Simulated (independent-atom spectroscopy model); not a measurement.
# X-ray reflectivity of HfO₂ / SiC

Calculated: specular X-ray reflectivity by Parratt recursion with Névot-Croce roughness and Henke factors; no beam divergence or background; θ is the grazing angle of incidence, not 2θ. Photon energy 8047.8 eV; layers from the top.

| layer | density (g/cm³) | thickness (nm) | roughness of its top (nm) |
| --- | --- | --- | --- |
| HfO₂ | 9.52 | 1.87 | 0.62 |
| SiC | 3.21 | substrate | 0.62 |

(θ (°), log₁₀ R): (0.100, -0.02), (0.150, -0.03), (0.200, -0.04), (0.250, -0.08), (0.300, -0.72), (0.350, -1.04), (0.400, -1.25), (0.450, -1.43), (0.500, -1.58), (0.550, -1.71), (0.600, -1.84), (0.650, -1.95), (0.700, -2.07), (0.750, -2.18), (0.800, -2.29), (0.850, -2.39), (0.900, -2.50), (0.950, -2.60), (1.000, -2.71), (1.050, -2.82), (1.100, -2.93), (1.150, -3.04), (1.200, -3.15), (1.250, -3.26), (1.300, -3.38), (1.350, -3.50), (1.400, -3.62), (1.450, -3.75), (1.500, -3.88), (1.550, -4.01), (1.600, -4.14), (1.650, -4.28), (1.700, -4.43), (1.750, -4.58), (1.800, -4.73), (1.850, -4.89), (1.900, -5.06), (1.950, -5.24), (2.000, -5.42), (2.050, -5.61)

The reflectivity stays below one half from 0.3° on. Away from its ends the grid shows no minima deeper than 0.02 in log₁₀ R, and log₁₀ R is -5.6 at 2.05°.
